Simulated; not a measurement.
Starting cell, Mg2Ge (anti-fluorite):

```yaml
crystal:
  lattice:
    - [0.00000, 3.18187, 3.18187]
    - [3.18187, 0.00000, 3.18187]
    - [3.18187, 3.18187, 0.00000]
  atoms:
    - { symbol: Ge, position: [0.00000, 0.00000, 0.00000] }
    - { symbol: Mg, position: [0.25000, 0.25000, 0.25000] }
    - { symbol: Mg, position: [0.75000, 0.75000, 0.75000] }
```

In each cell atom 2 (Mg, nearest neighbour Ge at 2.756 Å; its periodic images, 4.5 Å or more away, move with it) moves by s·(-0.577, 0.577, 0.577) (towards the nearest neighbour), the rest being held.

The numbers are results of PBEsol (plane waves to 420 eV, PAW, scalar-relativistic), not measurements. k mesh 7×7×7 (Γ-centred), Fermi-Dirac smearing 0.05 eV. Energies are smeared free energies. As the smearing reaches across the gap at some points, energies and forces of such displacements shift with the k mesh and the smearing. Mg2Ge was relaxed with its symmetry unable to fall. ΔE is measured from the undisplaced structure. The last digit holds for this mesh only.

```tsv
s (Å)	ΔE (meV/cell)
-0.550	withheld
-0.440	290.4
-0.330	177.1
-0.220	85.2
-0.110	23.0
0.000	0.0
0.110	27.1
0.220	118.0
0.330	290.4
0.440	568.4
0.550	986.1
```

Fit a polynomial form (powers 2, 3, 4) to the given rows and predict ΔE at s = -0.550.

Least squares on the 10 given rows: ΔE = (2010)·s² + (1637)·s³ + (1138)·s⁴, in meV/cell with s in Å; root-mean-square residual 1.89 meV/cell. At -0.550 the fit gives 439.8 meV/cell; the calculation gives 417.8 meV/cell, so the extrapolation is off by 22.0 (+5.3 %). The quadratic term alone would give 608.0 meV/cell.

(For displaced atoms, the force is minus the slope of the energy, and its curvature is a force constant, which sets phonon frequencies.)
